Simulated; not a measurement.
According to HSE06 in a plane-wave PAW code, AlN in the rock salt structure (Fm-3m) relaxes to a = 4.030 Å. Al has 6 nearest neighbours from 2.02 Å (octahedral); N has 6 nearest neighbours from 2.02 Å (octahedral).

The Kohn–Sham gap is 6.14 eV (indirect). The valence maximum lies at Γ and the conduction minimum at X (3 equivalent valleys).

An equation-of-state fit gives a bulk modulus of 280 GPa. Bader charges are Al +2.53, N -2.53 e.

This is a known high-pressure phase of the composition, computed here at zero pressure and temperature. Symmetry was held in the HSE06 relaxation; its stability against distortions is not shown here. The hybrid was solved on a coarse mesh, the path and, where they were found, the r²SCAN edge points; its band edges are the extreme levels among these.

Potentials: the later of the program's two PAW sets.
